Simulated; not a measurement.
hypothetical Be (diamond)

```yaml
crystal:
  lattice:
    - [0.00000, 2.44869, 2.44869]
    - [2.44869, 0.00000, 2.44869]
    - [2.44869, 2.44869, 0.00000]
  atoms:
    - { symbol: Be, position: [0.75000, 0.75000, 0.75000] }
    - { symbol: Be, position: [0.50000, 0.50000, 0.50000] }
```

The slice is a {100} plane (indices of the conventional cell) through the point (0.750, 0.750, 0.750) (fractional), spanned by u = [100] and v = [0 1 -1] in vectors of this cell: u (3.46 Å) and v (3.46 Å, at 90° to u). It covers one period; positions are fractions (u, v).

Level of theory: PBE (plane waves to 420 eV, PAW, scalar-relativistic). k mesh 16×16×16. Near the nuclei the fields are pseudised (PAW); where an atom keeps semicore shells as valence, they peak there. Be was placed on the diamond prototype; in this space group it isn't among the measured cells at hand, so it is a hypothetical phase, unless it forms under other conditions; the measured ambient cells at hand have space group No. 194. Be was relaxed with its symmetry unable to fall.

Task: Sketch the valence electron density on this plane as a map.

Result: 
```
|34799988766678899974|
|77899987666667899987|
|99999876655566789999|
|99998766544456678999|
|99987655433345567899|
|98876544322234456788|
|88766543211123456678|
|77665432100012345667|
|76654321000001234566|
|66654321000001234566|
|76654321000001234566|
|77665432100012345667|
|88766543211123456678|
|98876544322234456788|
|99987655433345567899|
|99998766544456678999|
|99999876655566789999|
|77899987666667899987|
|34799988766678899974|
|03799998776778999973|
```
Scale: ten equal steps from -1.36 (start of '0') to -0.66 (end of '9'), in the order '0123456789'. Values: log₁₀ of the valence density in e/Å³. The map has 20 points along u (one character each, u = 0 at the left) and 20 along v (v = 0 in the bottom row). The scale is logarithmic, as a density can span decades between atoms and voids.
